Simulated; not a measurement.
Relaxed-ion elastic tensor of Na₂S (anti-fluorite, Fm-3m) in GPa (Voigt order), plane-wave PAW LDA; density 1.99 g/cm³, 21.68 Å³ per atom.

```csv
,1,2,3,4,5,6
1,61.0,19.9,19.9,0.0,0.0,0.0
2,19.9,61.0,19.9,0.0,0.0,0.0
3,19.9,19.9,61.0,0.0,0.0,0.0
4,0.0,0.0,0.0,19.8,0.0,0.0
5,0.0,0.0,0.0,0.0,19.8,0.0
6,0.0,0.0,0.0,0.0,0.0,19.8
```

Question: Is the crystal mechanically stable?

Answer: Yes: the smallest eigenvalue of C is 19.8 GPa.

Question: Work out the Voigt, Reuss and Hill averages.

Answer: K_V = 33.6, K_R = 33.6, K_H = 33.6; G_V = 20.1, G_R = 20.1, G_H = 20.1 GPa.

Question: Give Young's modulus, Poisson's ratio, Pugh's ratio and the universal anisotropy index.

Answer: E = 9KG/(3K + G) = 50.2 GPa; ν = 0.25; K/G = 1.67 (near the Pugh limit of 1.75, no verdict); A_U = 5G_V/G_R + K_V/K_R − 6 = 0.00.

Question: Estimate the sound speeds and the Debye temperature.

Answer: v_l = √((K + 4G/3)/ρ) = 5500 m/s, v_t = √(G/ρ) = 3180 m/s, mean 3530 m/s; Θ = (h/k)(3n/4πV)^(1/3) v_m = 376 K.

Question: Give the Zener ratio and Young's modulus along [100], [110] and [111].

Answer: A = 2C44/(C11 − C12) = 0.96; 1/E = S11 − 2(S11 − S12 − S44/2)Γ with Γ = 0, 1/4, 1/3 gives 51.2, 50.0, 49.6 GPa.

Question: Solve the Christoffel equation for the three sound speeds along [100], [110], [111].

Answer: Eigenvalues of C_ijkl n_j n_l equal ρv². In km/s, slowest first: [100] 3.15, 3.15, 5.53; [110] 3.15, 3.21, 5.50; [111] 3.19, 3.19, 5.49.

The cell was relaxed with LDA under the symmetry of its start; phonons on a q-mesh show no instability.

Potentials: the later of the program's two PAW sets.
